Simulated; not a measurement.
Be₃Al (Cu3Au type, Pm-3m) at seven volumes, PBE in a plane-wave PAW code, scaled uniformly. One row is withheld.

```csv
V (Å³/atom),P (GPa)
9.583,11.27
9.899,6.99
10.215,3.27
10.531,0.01
10.847,?
11.163,-5.33
11.479,-7.52
```

Problem. Fit the shown pressures and predict the withheld one.

Solution. Third-order Birch–Murnaghan: P = (3/2)B₀(x^(7/2) − x^(5/2))[1 + (3/4)(B′ − 4)(x − 1)] with x = (V₀/V)^(2/3). Least squares on the six rows gives V₀ = 10.532 Å³/atom, B₀ = 101.4 GPa, B′ = 3.46. At V = 10.847, x = 0.9805 and P = -2.84 GPa. The run itself gave -2.84 GPa.

A made-up cell: these elements were put on the sites of a structure type; neither database checked (COD, Materials Project) lists it. Whether it is the stable phase at ambient conditions was not checked. The PBE relaxation kept the symmetry of its start; whether a distortion lowers the energy is not shown.

Potentials: the earlier of the program's two PAW sets.
